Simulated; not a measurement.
BaSi$_{2}$ (space group P-3m1)

```
BaSi2
1.0
    8.01074     0.00000     0.00000
   -2.00268     3.46875     0.00000
    0.00000     0.00000     5.15538
Ba Si
2 4
Direct
  0.00000   0.00000   0.00000
  0.50000   0.00000   0.00000
  0.33333   0.33333   0.55867
  0.83333   0.33333   0.55867
  0.16667   0.66667   0.44133
  0.66667   0.66667   0.44133
```

The atoms are displaced by Q × the pattern below (from a DFPT mode at M = (0.5, 0.0, 0.0), largest move 1; Q in Å), at fixed cell. (q is in reciprocal vectors of the primitive cell; the cell shown is doubled to hold the pattern.)

```json
[
 {"atom": "Ba1", "x": "0.001", "y": "0.001", "z": "0.061"},
 {"atom": "Ba2", "x": "-0.001", "y": "-0.001", "z": "-0.061"},
 {"atom": "Si3", "x": "0.801", "y": "0.463", "z": "0.380"},
 {"atom": "Si4", "x": "-0.801", "y": "-0.463", "z": "-0.380"},
 {"atom": "Si5", "x": "-0.801", "y": "-0.463", "z": "-0.380"},
 {"atom": "Si6", "x": "0.801", "y": "0.463", "z": "0.380"}
]
```

Method: LDA (plane waves to 420 eV, PAW, scalar-relativistic). k mesh 13×13×9 (Γ-centred), Fermi-Dirac smearing 0.05 eV. Energies are smeared free energies. With partly filled bands, energies and forces of such displacements shift with the k mesh and the smearing. BaSi2 was relaxed with its symmetry unable to fall. This structure of BaSi2 comes from the Materials Project and wasn't matched to a measured cell, so whether it has been observed is unchecked; the measured ambient cells at hand have space group No. 62. The zero of ΔE is the undisplaced structure.

Successive frames, forces in eV/Å:

```
frame        ΔE (meV/cell)                  F on Ba1               F on Ba2                  F on Si3               F on Si4               F on Si5                  F on Si6
-----------  -------------  ------------------------  ---------------------  ------------------------  ---------------------  ---------------------  ------------------------
Q = 0.120 Å            318  (-0.007, -0.004, -0.407)  (0.007, 0.004, 0.407)  (-0.975, -0.563, -0.518)  (1.080, 0.623, 0.438)  (0.975, 0.563, 0.518)  (-1.080, -0.623, -0.438)
Q = 0.090 Å            181  (-0.006, -0.003, -0.303)  (0.006, 0.003, 0.303)  (-0.755, -0.436, -0.388)  (0.820, 0.473, 0.349)  (0.755, 0.436, 0.388)  (-0.820, -0.473, -0.349)
Q = 0.060 Å             81  (-0.004, -0.002, -0.201)  (0.004, 0.002, 0.201)  (-0.517, -0.299, -0.256)  (0.548, 0.317, 0.245)  (0.517, 0.299, 0.256)  (-0.548, -0.317, -0.245)
```

What are the energy and the forces in the next frame, Q = 0.030 Å?

ΔE (meV/cell) = 20.

```tsv
atom	Fx	Fy	Fz
Ba1	-0.002	-0.001	-0.100
Ba2	0.002	0.001	0.100
Si3	-0.265	-0.153	-0.124
Si4	0.272	0.157	0.129
Si5	0.265	0.153	0.124
Si6	-0.272	-0.157	-0.129
```

(A displaced cell: forces are minus the slopes of the energy, force constants its curvatures, and phonons follow from these.)
